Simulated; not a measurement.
Relaxed-ion elastic tensor of Li (bcc (W type), Im-3m) in GPa (Voigt order), plane-wave PAW PBEsol; density 0.57 g/cm³, 20.24 Å³ per atom.

```json
[
 {"": "1", "1": "14.7", "2": "13.2", "3": "13.2", "4": "0.0", "5": "0.0", "6": "0.0"},
 {"": "2", "1": "13.2", "2": "14.7", "3": "13.2", "4": "0.0", "5": "0.0", "6": "0.0"},
 {"": "3", "1": "13.2", "2": "13.2", "3": "14.7", "4": "0.0", "5": "0.0", "6": "0.0"},
 {"": "4", "1": "0.0", "2": "0.0", "3": "0.0", "4": "11.1", "5": "0.0", "6": "0.0"},
 {"": "5", "1": "0.0", "2": "0.0", "3": "0.0", "4": "0.0", "5": "11.1", "6": "0.0"},
 {"": "6", "1": "0.0", "2": "0.0", "3": "0.0", "4": "0.0", "5": "0.0", "6": "11.1"}
]
```

**Question.** Is the crystal mechanically stable?

**Answer.** Yes: the smallest eigenvalue of C is 1.6 GPa.

**Question.** Work out the Voigt and Reuss bounds. Is their mean of use?

**Answer.** K_V = 13.7, K_R = 13.7; G_V = 7.0, G_R = 1.8 GPa. The bounds lie so far apart that a Hill average or a Debye temperature from it would say little.

The PBEsol relaxation kept the symmetry of its start. As this level gives no gap, shear constants depend on the k-mesh and smearing (Fermi–Dirac, 0.1 eV here).

Potentials: the earlier of the program's two PAW sets. The files were generated under PBE; for other functionals the program regenerates the frozen cores, and for LDA and PBEsol the local potential too.
